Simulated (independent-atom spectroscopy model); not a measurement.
**X-ray reflectivity of ZrO₂ / SrTiO₃ / Cr / MoSe₂ / SiC**

Calculated: specular X-ray reflectivity by Parratt recursion with Névot-Croce roughness and Henke factors; no beam divergence or background; θ is the grazing angle of incidence, not 2θ. Photon energy 6930.3 eV; layers from the top.

| layer | density (g/cm³) | thickness (nm) | roughness of its top (nm) |
| --- | --- | --- | --- |
| ZrO₂ | 5.37 | 2.14 | 0.71 |
| SrTiO₃ | 4.53 | 3.46 | 0.71 |
| Cr | 6.54 | 2.69 | 0.55 |
| MoSe₂ | 6.41 | 13.2 | 0.26 |
| SiC | 3.21 | substrate | 0.39 |

(θ (°), log₁₀ R): (0.100, -0.02), (0.150, -0.02), (0.200, -0.04), (0.250, -0.05), (0.300, -0.08), (0.350, -0.15), (0.400, -0.40), (0.450, -1.54), (0.500, -1.51), (0.550, -1.67), (0.600, -2.98), (0.650, -2.42), (0.700, -2.16), (0.750, -2.54), (0.800, -3.09), (0.850, -2.50), (0.900, -2.32), (0.950, -2.49), (1.000, -2.92), (1.050, -3.08), (1.100, -2.84), (1.150, -2.84), (1.200, -3.14), (1.250, -3.88), (1.300, -4.32), (1.350, -3.82), (1.400, -3.91), (1.450, -4.70), (1.500, -4.76), (1.550, -4.05), (1.600, -3.98), (1.650, -4.31), (1.700, -5.23), (1.750, -4.62), (1.800, -4.23), (1.850, -4.26), (1.900, -4.65), (1.950, -5.97), (2.000, -5.33), (2.050, -4.85)

The reflectivity stays below one half from 0.4° on. Away from its ends the grid shows 8 minima deeper than 0.02 in log₁₀ R, and log₁₀ R is -4.9 at 2.05°.
